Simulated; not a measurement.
# H in BaZn

Theory: DFT PBE, scalar-relativistic, plane waves, PAW.

Cutoff 420 eV; k points 10×10×10 on the computed 2-atom cell (Γ-centred); Gaussian smearing, width 0.10 eV; no spin polarisation for the host; each changed cell takes a mesh and smearing chosen by its own gap and starts from the host's moments or customary ones, or runs without spin. Cells and atoms are relaxed to the nearest stationary point that keeps the symmetry of their start (forces under 0.02 to 0.04 eV/Å, stress under 0.1 to 0.2 GPa); energies are at zero smearing, without zero-point or thermal terms.

Relaxed host (gap on the mesh 0 eV):

```
CELL_PARAMETERS angstrom
4.09940 0.00000 0.00000
0.00000 4.09940 0.00000
0.00000 0.00000 4.09940
ATOMIC_POSITIONS crystal
Ba 0.00000 0.00000 0.00000
Zn 0.50000 0.50000 0.50000
```

Cases: (1) 3 H in a 1×1×1 repeat of the cell, at (0.000 0.500 0.500), (0.500 0.000 0.500), (0.500 0.500 0.000) in fractions of that repeat, 2.05 Å from the nearest atom of the relaxed host; (2) 1 H in a 2×2×1 repeat of the cell, at (0.000 0.250 0.500) in fractions of that repeat, 2.05 Å from the nearest atom of the relaxed host.

The table gives the energy per H taken from half an H2 molecule (negative: uptake is favourable), the swelling and the final surroundings.

```
case formula energy per H (eV)  ΔV (%) principal strains (%) nearest host atoms of the first H  gap (eV)
   1   BaZnH3              -0.17    -3.9         -1.3 -1.3 -1.3                 2 (Zn) from 2.02 Å         0
   2  Ba4Zn4H              -0.30    -0.6         +0.7 -0.4 -0.8                 2 (Zn) from 2.04 Å         0
```

Each ion keeps what symmetry its start has, so a lower place off a symmetric site can be missed, above all for H.

Relaxed structure of case 2, the lowest per ion:

Space group Pmmm (No. 47). a = 4.065 Å, b = 8.166 Å, c = 8.254 Å, α = 90.00°, β = 90.00°, γ = 90.00°
```
atom site symmetry x y z
  Ba    2m m2m  0.0000  0.7470  0.0000
  Ba    2n m2m  0.0000  0.7476  0.5000
  Zn    2t mm2  0.5000  0.5000  0.7533
  Zn    2s mm2  0.5000  0.0000  0.7486
   H    1f mmm  0.5000  0.5000  0.0000
```

Spin-orbit coupling is left out.

Cost: 3 runs of about 4.1 core-minutes in all, on Arm Neoverse V1 (shared hosts).